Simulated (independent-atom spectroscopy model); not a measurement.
Calculated: angle-resolved photoelectron peak ratio of a uniform film on a substrate, with effective attenuation lengths from TPP-2M inelastic mean free paths (nominal band gaps) corrected for elastic scattering by the single-scattering albedo, Dirac-Hartree-Slater cross sections, magic-angle geometry in the dipole approximation. Angles are from the surface normal. Film HfN (13.78 g/cm³) on InP (4.81 g/cm³), photon energy 1486.7 eV, peaks Hf 4d5/2 (film) and In 3d5/2 (substrate).

Attenuation lengths: 1.44 nm for the film peak in the film, 1.23 nm for the substrate peak in the film and 1.98 nm in the substrate.

Question: The model is R = R∞·[1 − exp(−d/(L_f cos θ))]/exp(−d/(L_s cos θ)), with L_f and L_s the lengths of the film and substrate peaks in the film, and R∞ = 1.070 the ratio of the two bulk signals. How thick is the film?

```tsv
emission angle (°)	film/substrate ratio
0	0.671
10	0.685
20	0.729
30	0.815
40	0.968
45	1.09
50	1.25
55	1.50
```

Answer: d = 0.66 nm. At normal emission 1 − exp(−d/L_f) = 0.367 and exp(−d/L_s) = 0.585, which gives R ≈ 0.671.
